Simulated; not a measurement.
**AcP, relaxed from a CuPt-type start to space group Fm-3m (read at 0.02 Å)**

Method: r²SCAN, scalar-relativistic; no spin polarisation; PAW, 600 eV, 10×10×10 k-mesh, Gaussian smearing of 0.05 eV; PAW files: the program's generated set soft_2.

```xyz
2
Lattice="2.2320 1.2886 3.6448 -2.2320 1.2886 3.6448 0.0000 -2.5773 3.6448" Properties=species:S:1:pos:R:3 pbc="T T T"
Ac    0.0000    0.0000    5.4671
P     0.0000    0.0000    0.0000
```

The start was a prototype's sites filled with these elements, not a measured cell.

The cell above was scaled in volume, and shape and atoms were relaxed at each volume within its symmetry. Energies are counted from the cell above.

The cell is relaxed to zero pressure at this level.

```tsv
V (Å³/atom)	ΔE (meV/atom)	P from the stress (GPa)
30.191	11.71	3.09
30.820	2.83	1.47
31.449	0.00	0.00
32.078	2.64	-1.32
32.707	10.23	-2.52
33.651	29.84	-4.10
```

Do the energies and the pressures agree? Compare −ΔE/ΔV between neighbouring points (1 meV/Å³ = 0.1602 GPa) with the mean of their pressures.

| interval (Å³/atom) | −ΔE/ΔV (GPa) | mean P (GPa) |
| --- | --- | --- |
| 30.19 to 30.82 | 2.3 | 2.3 |
| 30.82 to 31.45 | 0.7 | 0.7 |
| 31.45 to 32.08 | -0.7 | -0.7 |
| 32.08 to 32.71 | -1.9 | -1.9 |
| 32.71 to 33.65 | -3.3 | -3.3 |
They differ by 0.02 GPa at most.

What do the two routes give for V0, B0 and B0′?

A third-order Birch–Murnaghan fit of the energies: V0 = 31.45 Å³/atom, B0 = 70 GPa, B0′ = 4.1. A polynomial of P in ln V, with B = −dP/d ln V at P = 0: V0 = 31.45 Å³/atom, B0 = 70 GPa, B0′ = 4.1.

B0·V0 = 69.6 GPa × 31.45 Å³ = 13.66 eV/atom sets the scale: near the minimum ΔE ≈ ½ B0 V0 x², with x = V/V0 − 1, and a pressure of 0.7 GPa squeezes the volume by about 1 %. At the ends of the curve: x = −4.0 % predicts 10.9 meV/atom and the run gives 11.7; x = +7.0 % predicts 33.5 meV/atom and the run gives 29.8. Compression costs more and expansion less than the parabola says, since the crystal stiffens as it shrinks; B0′ measures that.

No spin–orbit coupling, a notable omission for heavy elements.

Wall-clock times with 2 atoms in the input, where recorded: r2SCAN fixed-volume relaxation (5 runs), 66 to 73 s each; r2SCAN single point, 1.9 min. They ran on 2 threads (processor not recorded). This isn't a like-for-like benchmark. The program was a development build.
